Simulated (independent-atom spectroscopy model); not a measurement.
# Gd₅Si₃: X-ray fluorescence

Material: Gd₅Si₃, density 7.174 g/cm³ (from a cell in the Crystallography Open Database). Calculated with the Sherman equation for a thick sample under monochromatic light: primary fluorescence only, ideal detector. Only a fixed set of main lines is modelled (Kα, Kβ; from Sc Lℓ, Lη, Lα, Lβ1-4,6,15, Lγ1-3; from Gd Mα and Mβ, which are rough), and Siegbahn partners within 80 eV are merged at their weighted mean. Lines under 1 keV or 0.3 % are left out.

Conditions: 20.216 keV photons, incidence 45°, take-off 45° from the surface.

```tsv
energy (keV)	assignment	relative intensity	depth (μm)
1.185	Gd Mα1,2	0.81	0.60
5.362	Gd Lℓ	3.2	2.9
6.050	Gd Lη	1.7	3.8
6.054	Gd Lα1,2	100.0	3.8
6.687	Gd Lβ4	19.1	4.8
6.713	Gd Lβ1	78.8	4.8
6.832	Gd Lβ3	28.4	5.0
6.867	Gd Lβ6	1.3	5.0
7.102	Gd Lβ2,15	23.7	5.4
7.790	Gd Lγ1	8.5	3.0
8.098	Gd Lγ2,3	5.8	2.5
```

The depth is the 1/e sampling depth of each line in this geometry.

No peak is listed for Si: its lines are not excited, lie outside the range or fall under the cut.
